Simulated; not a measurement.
This is a known allotrope of Zr, reached from a generated start. Known forms of Zr include space group No. 194.

The end point of a relaxation of Zr. The numbers are results of PBE (plane waves to 420 eV, PAW, scalar-relativistic), not measurements.

```xyz
1
Lattice="-1.7867 1.7867 1.7867 1.7867 -1.7867 1.7867 1.7867 1.7867 -1.7867" Properties=species:S:1:pos:R:3 pbc="T T T"
Zr     0.0000     0.0000     0.0000
```

Q: Find the space group and the Wyckoff positions (tolerance 0.01 Å).

A: Space group Im-3m (No. 229); a = b = c = 3.573 Å, α = β = γ = 90.00°

```csv
atom,site,symmetry,x,y,z
Zr,2a,m-3m,0.0000,0.0000,0.0000
```

This is the bcc (W type).

Q: Give the shortest distances between elements (the closest pairs, up to four, under 3.6 Å).

A: Zr–Zr 3.09 Å.

```yaml
volume_per_atom: 22.82 Å³
density: 6.64 g/cm³
```

No spin polarisation in the result.

The run could not lose the symmetry of its start.
